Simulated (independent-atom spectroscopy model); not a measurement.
# Li₄V₃CuP₄O₁₆: electron-excited X-ray lines

Material: Li₄V₃CuP₄O₁₆, density 3.436 g/cm³ (from a DFT-relaxed cell). Calculated thin-foil intensities (RBEB ionisation, xraylib yields and rates) for an ideal detector. Only a fixed set of main lines is modelled (Kα, Kβ; from Sc Lℓ, Lη, Lα, Lβ1-4,6,15, Lγ1-3; from Gd Mα and Mβ, which are rough), and Siegbahn partners within 80 eV are merged at their weighted mean. Lines under 0.5 % are left out.

Conditions: 200 keV beam, spectrum up to 20 keV.

Peaks as energy (keV) (assignment, relative intensity): 0.446 (V Lℓ, 3.6), 0.454 (V Lη, 1.2), 0.511 (V Lα1,2, 14.3), 0.518 (V Lβ1, 5.0), 0.525 (O Kα1,2, 100.0), 0.590 (V Lβ3,4, 1.3), 0.811 (Cu Lℓ, 0.75), 0.929 (Cu Lα1,2, 12.1), 0.949 (Cu Lβ1, 3.1), 1.022 (Cu Lβ3,4, 0.61), 2.010 (P Kα1,2, 43.7), 2.136 (P Kβ1,3, 1.9), 4.950 (V Kα1,2, 37.9), 5.427 (V Kβ1,3, 5.0), 8.041 (Cu Kα1,2, 11.6), 8.905 (Cu Kβ1,3, 1.6).

No peak is listed for Li: its lines are not excited, lie outside the range or fall under the cut.
